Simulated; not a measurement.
An input:

Input:
```yaml
crystal:
  lattice:
    - [5.0201149803, 0.0, 0.0]
    - [-2.5100574902, 4.3475471029, 0.0]
    - [0.0, 0.0, 5.5088655302]
  atoms:
    - { symbol: Si, position: [0.523536696, 0.523536696, 0.0] }
    - { symbol: Si, position: [0.476463304, 0.0, 0.3333333333] }
    - { symbol: Si, position: [0.0, 0.476463304, 0.6666666667] }
    - { symbol: O, position: [0.2558786113, 0.4144755031, 0.794484148] }
    - { symbol: O, position: [0.5855244969, 0.8414031082, 0.1278174814] }
    - { symbol: O, position: [0.1585968918, 0.7441213887, 0.4611508147] }
    - { symbol: O, position: [0.4144755031, 0.2558786113, 0.205515852] }
    - { symbol: O, position: [0.8414031082, 0.5855244969, 0.8721825186] }
    - { symbol: O, position: [0.7441213887, 0.1585968918, 0.5388491853] }
kpoints:
  mp_grid: { grid: [7, 7, 5] }
  band_path:
    path:
      - [[0.0, 0.0, 0.0], [0.5, 0.0, 0.0], [0.3333333333, 0.3333333333, 0.0], [0.0, 0.0, 0.0], [0.0, 0.0, 0.5], [0.5, 0.0, 0.5], [0.3333333333, 0.3333333333, 0.5], [0.0, 0.0, 0.5]]  # Γ-M-K-Γ-A-L-H-A
      - [[0.5, 0.0, 0.5], [0.5, 0.0, 0.0]]  # L-M
      - [[0.3333333333, 0.3333333333, 0.5], [0.3333333333, 0.3333333333, 0.0]]  # H-K
      - [VBM, CBM]
    npoints: 12
basis: { xc_grid: 2 }
hamiltonian:
  xc: pbe
  pseudopotentials: { kind: paw }
scf:
  n_extra_bands: 18
  convergence: { dr2_threshold: 0.0000000001 }
  occupations: { method: fixed }
checkpoint: { write: static.run }
output:
  forces: true
  stress: true
  eigenvalues: true
  cutoff_correction: 700 eV
  dos:
    e_range: [-15.0, 12.0]
    de: 0.05
    nscf_kmesh: { grid: [10, 10, 8] }
    projected: { site_lists: { cell: [O, Si] } }
```

Task: How many symmetry operations and irreducible k-points will the run report?

Result: 6 operations, 32 of 245 k-points.

Task: With a cutoff of 420 eV, how many plane waves at Γ?

Result: 2365.

It took around 90 core-seconds (rough) on shared server cores.

Space group P3_121. Symmetry was held in the PBE relaxation.

Potentials: the later of the program's two PAW sets.

The program is a plane-wave DFT code.
